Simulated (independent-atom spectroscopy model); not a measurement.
## X-ray fluorescence of LaAu₃

Material: LaAu₃, density 13.354 g/cm³ (from a DFT-relaxed cell). Calculated with the Sherman equation for a thick sample under monochromatic light: primary fluorescence only, ideal detector. Only a fixed set of main lines is modelled (Kα, Kβ; from Sc Lℓ, Lη, Lα, Lβ1-4,6,15, Lγ1-3; from Gd Mα and Mβ, which are rough), and Siegbahn partners within 80 eV are merged at their weighted mean. Lines under 1 keV or 0.3 % are left out.

Conditions: 8.048 keV photons, incidence 60°, take-off 40° from the surface.

```tsv
energy (keV)	assignment	relative intensity	depth (μm)
2.121	Au Mα1,2	40.2	0.35
2.203	Au Mβ	25.6	0.37
4.121	La Lℓ	3.1	0.43
4.529	La Lη	1.4	0.52
4.649	La Lα1,2	100.0	0.55
5.042	La Lβ1	63.8	0.64
5.062	La Lβ4	7.9	0.65
5.143	La Lβ3	12.5	0.67
5.212	La Lβ6	1.1	0.69
5.384	La Lβ2,15	21.6	0.73
5.792	La Lγ1	12.4	0.75
6.069	La Lγ2,3	5.6	0.77
```

The depth is the 1/e sampling depth of each line in this geometry.
